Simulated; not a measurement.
Input file for the program:

Input:
```yaml
crystal:
  lattice:
    - [3.5505548626, 0.0, 0.0]
    - [0.0, 3.5505548626, 0.0]
    - [0.0, 0.0, 3.5505548626]
  atoms:
    - { symbol: Tb, position: [0.0, 0.0, 0.0], spin: ... }
    - { symbol: Zn, position: [0.5, 0.5, 0.5], spin: ... }
kpoints:
  mp_grid: { grid: [12, 12, 12] }
hamiltonian:
  xc: r2scan
  pseudopotentials: { kind: paw }
magnetization: { spin_polarized: true }
scf:
  occupations: { method: gaussian, width: 0.1 }
relax:
  f_tol: 0.01
  max_steps: 60
  cell: { stress_tol: 0.008 }
output: { eigenvalues: true, populations: true }
```

Output (shortened):

```
Tb: projections on atomic orbitals take those of the free atom [Kr 4d10] 4f9 5s2 5p6 5d0 6s2, of charge +0.00 (hamiltonian.pseudopotentials.projection_atoms) …
Pseudopotential: Tb, paw, valence charge 19
Pseudopotential: Zn, paw, valence charge 12
Functional definition: r2SCAN
Crystal: 2 atoms, lattice volume = 44.760 Å³
Basis set: ecut = 500 eV, 1141 PW (Γ), exchange–correlation on 108×108×108 points (64 copies of the dense FFT grid, shifted against one another)
Bands: 23, of which v1, the nominal top of the filled ones, is band 16 counted from 1 (15 counted from 0)
Symmetry: 48 space group operations
Space group: Pm-3m (ITA 221), of the structure as read, at distance tolerance 3.6e-5 Å
k-points: 84 of 1728
Mixer restart at iter 1: flushing history
spin=Collinear: Kerker preconditioning applied to the charge; magnetization (m = ρ↑ − ρ↓) channel mixes plain (no charge-response kernel on spin).
Mixer restart at iter 2: flushing history
Mixer restart at iter 4: flushing history
Mixer restart at iter 13: flushing history
Mixer restart at iter 14: flushing history
Mixer restart at iter 15: flushing history
SCF 1 converged in 21 iterations: F = -13283.334033 eV  dr2 = 1.44e-8
relax step   1: F+E_penalty+E_count = -13283.33403328 eV  Δ(F+E_penalty+E_count) = +0.000e0 eV  max|allowed force component| = 0.0 eV/Å  Δτ_max = 0.0000 Å  P = +0.082 GPa  Ω = 44.760 Å³  (21 SCF iters, dr2 threshold 1.00e-7 eV, accepted)
Crystal: 2 atoms, lattice volume = 44.842 Å³
Starting moments: ...; this step starts from the density that it was given
spin=Collinear: Kerker preconditioning applied to the charge; magnetization (m = ρ↑ − ρ↓) channel mixes plain (no charge-response kernel on spin).
SCF 2 converged in 8 iterations: F = -13283.334025 eV  dr2 = 1.37e-8
relax step   2: F+E_penalty+E_count = -13283.33402462 eV  Δ(F+E_penalty+E_count) = +8.657e-6 eV  max|allowed force component| = 0.0 eV/Å  Δτ_max = 0.0000 Å  P = -0.033 GPa  Ω = 44.842 Å³  energy of the carried Pulay correction = -2.126e-5 eV  (8 SCF iters, …
Crystal: 2 atoms, lattice volume = 44.819 Å³
spin=Collinear: Kerker preconditioning applied to the charge; magnetization (m = ρ↑ − ρ↓) channel mixes plain (no charge-response kernel on spin).
SCF 3 converged in 7 iterations: F = -13283.334033 eV  dr2 = 7.20e-10
relax step   3: F+E_penalty+E_count = -13283.33403313 eV  Δ(F+E_penalty+E_count) = -8.509e-6 eV  max|allowed force component| = 0.0 eV/Å  Δτ_max = 0.0000 Å  P =  0.000 GPa  Ω = 44.819 Å³  energy of the carried Pulay correction = -1.518e-5 eV  (7 SCF iters, …
Crystal: 2 atoms, lattice volume = 44.819 Å³
spin=Collinear: Kerker preconditioning applied to the charge; magnetization (m = ρ↑ − ρ↓) channel mixes plain (no charge-response kernel on spin).
SCF 4 converged in 9 iterations: F = -13283.334047 eV  dr2 = 3.39e-13
relax step   4: F+E_penalty+E_count = -13283.33404702 eV  Δ(F+E_penalty+E_count) = -1.389e-5 eV  max|allowed force component| = 0.0 eV/Å  Δτ_max = 0.0000 Å  P = +0.000 GPa  Ω = 44.819 Å³  stress off target by 2.14e-4 GPa  SCF on the basis re-selected at this …
the relaxation's final electronic state is not compared with the one that a single-point calculation of its input finds at the relaxed geometry …
SCF converged after 9 iterations
Stability not checked (another_mixer)
Magnetization: 6.6343 μB (18.8171 up, 12.1829 down)
Absolute magnetization: 6.6489 μB (∫|ρ↑−ρ↓|, with the PAW one-centre terms)
Spin contamination: 0.0312 ħ² per cell (⟨S²⟩ above its minimum at these occupations)
Per-site moments (μB) at R_I (Å): [(6.25756563605199, 1.2689378719888946), (0.02875352104523622, 1.2689378719888946)]
Free energy (F): -13283.334047 eV
Harris-Foulkes:  -13283.334047 eV  (|F-HF|=5.46e-12)
Internal energy: -13283.327694 eV  (E = F + TS)
E sigma→0 (E₀):  -13283.330871 eV
Entropy (-TS):   -0.006353 eV (-3.176 meV/atom)
Fermi energy:    12.426555 eV
--- Per-component energies (eV) ---
  E_band       = 29.489304
  E_kinetic    = 487.330456
  E_local      = -4235.103492  (includes V_loc(G=0)·N_el)
  E_nonlocal   = 1263.467139
  E_hartree    = 1728.337811
  E_xc         = -307.191484
  E_vxc        = -284.277573  (∫ρ·V_xc dr)
  E_paw        = -8574.956958  (= ΣΔE_a)
  E_vpaw       = -674.906384  (= ΣTr[D̂ρ^β])
  E_aug_tail   = -0.000065  (compensation charges beyond the density's cutoff)
  E_vtau       = 16.303595  (kinetic-family band-sum trace: ∫τ·v_τ [+ j·A + Jᵃ·Aᵃ] dr)
  E_ewald      = -3645.447308
  E_core_change = 0.236207  (= ΣΔE_core)
  E_smearing   = -0.006353  (= −TS)
  E_closure    = 0.000000  (closes the sum)
  Σ components = -13283.334047   (vs F -13283.334047, Δ=0.00e0)
--- Forces (eV/Å), atoms counted from 1 ---
  atom   1  Tb     0.00000000     0.00000000     0.00000000
  atom   2  Zn     0.00000000     0.00000000     0.00000000
  max |Σ_I F_I| component: 0.0 eV/Å
--- Stress (GPa, compression-positive) ---
        0.000214       0.000000       0.000000
        0.000000       0.000214       0.000000
        0.000000       0.000000       0.000214
  P = ⅓ Tr σ = 0.0002 GPa (0.002 kbar)
--- Band table (eV; the first three rows and the last of 168) ---
  k-point 0 ↑: bands = ["-35.9658", "-11.6609", "-11.6609", "-11.6609", "4.7361", "5.0585", "5.0585", "5.3303", "5.3303", "5.3303", "6.6646", "6.6646", "6.6646", "6.6856", "6.6856", "6.6856", "7.9722", "11.8384", "11.8384", "17.2961", "17.2961", "17.2961", "17.6659"]
  k-point 1 ↑: bands = ["-35.9643", "-11.6909", "-11.6585", "-11.6585", "4.8517", "5.0626", "5.0748", "5.3268", "5.3268", "5.3309", "6.6597", "6.6677", "6.6677", "6.6861", "6.6879", "6.6879", "7.9727", "11.8456", "11.8655", "16.4990", "16.4990", "17.2532", "17.3059"]
  k-point 2 ↑: bands = ["-35.9601", "-11.7718", "-11.6518", "-11.6518", "5.0740", "5.1021", "5.2062", "5.3172", "5.3172", "5.3326", "6.6477", "6.6760", "6.6760", "6.6874", "6.6944", "6.6944", "7.9739", "11.7522", "11.9423", "15.6433", "15.6433", "16.6127", "17.3333"]
  k-point 83 ↓: bands = ["-32.5719", "-9.5971", "-9.5971", "-9.5971", "5.2585", "5.2585", "5.2585", "5.4886", "5.4886", "10.6181", "10.6181", "10.6181", "10.7909", "12.8696", "12.8696", "12.8696", "12.9612", "13.9419", "13.9419", "13.9419", "19.6662", "19.6662", "19.6662"]
--- Relaxed structure (3 steps of the walk, 3 accepted, 1 SCFs on fresh bases) ---
  F+E_penalty+E_count = -13283.33404702 eV   max|allowed force component| = 0.0 eV/Å   (the final SCF, on the basis selected at the relaxed cell)
  cell:  # Å, volume = 44.8185 Å³
    - [3.5521048338312693, 0.0, 0.0]
    - [0.0, 3.5521048338312693, 0.0]
    - [0.0, 0.0, 3.5521048338312693]
  atoms:
    - { symbol: Tb, position: [0.0, 0.0, 0.0] }
    - { symbol: Zn, position: [0.5, 0.5, 0.5] }
--- Löwdin populations: 2 sites ---
  site symbol       q [e]    m [muB]
     0     Tb     19.8735     6.5518
     1     Zn     10.8145    -0.0138
  spilling = 0.010065 (of n_electrons = 31.000000)
```

Cost: roughly 80 core-seconds on shared cores.

The workflow started from a Materials Project entry (that database holds measured and hypothetical structures alike); the Crystallography Open Database files this formula in space group No. 221, but the cells were not matched. Whether it is the stable phase at ambient conditions was not checked. The r²SCAN relaxation kept the symmetry of its start; whether a distortion lowers the energy is not shown. The run started spin-polarised (starting moments left out) and ended ferromagnetic, the only order run, not a proven ground state. The cell computed holds one magnetic atom, so no antiferromagnetic order was within reach. The 4f shell is in the valence, and the state reached may lie above the lowest one. No Hubbard U is applied. Spin–orbit coupling is left out wherever it is not named.

Potentials: the later of the program's two PAW sets.

The program is a plane-wave DFT code.
